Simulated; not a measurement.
An input for Co$_{3}$O$_{4}$

We look at Co$_{3}$O$_{4}$: a measured crystal structure (space group Fd-3m), with 14 atoms per cell. Sizeable forces remain on the atoms, so the positions aren't those of the computed minimum. Source: COD entry 9005896; the sample's temperature and pressure aren't taken into account, and it need not be the stable phase.

Computed with DFT, PBE, PAW, plane waves, scalar-relativistic.

```yaml
crystal:
  lattice:
    - [0.0, 4.04185, 4.04185]
    - [4.04185, 0.0, 4.04185]
    - [4.04185, 4.04185, 0.0]
  atoms:
    - { symbol: Co, position: [0.75, 0.75, 0.75] }
    - { symbol: Co, position: [0.5, 0.5, 0.5] }
    - { symbol: Co, position: [0.125, 0.125, 0.125] }
    - { symbol: Co, position: [0.625, 0.125, 0.125] }
    - { symbol: Co, position: [0.125, 0.125, 0.625] }
    - { symbol: Co, position: [0.125, 0.625, 0.125] }
    - { symbol: O, position: [0.8882, 0.8882, 0.8882] }
    - { symbol: O, position: [0.9146, 0.3618, 0.3618] }
    - { symbol: O, position: [0.8882, 0.8882, 0.3354] }
    - { symbol: O, position: [0.3618, 0.9146, 0.3618] }
    - { symbol: O, position: [0.3354, 0.8882, 0.8882] }
    - { symbol: O, position: [0.3618, 0.3618, 0.3618] }
    - { symbol: O, position: [0.8882, 0.3354, 0.8882] }
    - { symbol: O, position: [0.3618, 0.3618, 0.9146] }
hamiltonian:
  xc: pbe
  pseudopotentials: { kind: paw }
basis:
  ecutwfc: 420
kpoints:
  mp_grid: { grid: [3, 3, 3] }
scf:
  occupations: { method: fermi_dirac, width: 0.1 }
  lower_state_search: "off"
  algorithm: density_mixing
  max_iter: 60
  mixing: { algorithm: anderson, ndim: 8, beta: 2.0 }
output:
  forces: true
  stress: true
```

A semilocal functional without U tends to delocalise d and f electrons, and can give a metal where the real compound is an insulator. Spin is off, though the compound may be magnetic.

The run was started with:
```sh
dft run input.yaml --threads 2 --pin off --max-ram 5120MiB --backend cpu --events-out ev --progress --plain --runs-dir out
```

Machine: 2 threads of Arm Neoverse V2, on a shared host.

Problem. Does the program run this input?

Solution. No, it refuses it: invalid value for `scf.mixing.beta`: must be finite and in (0, 1]; got 2

Problem. What has to change?

Solution. Changes that cure it: β lowered to 0.5 (9 iterations).
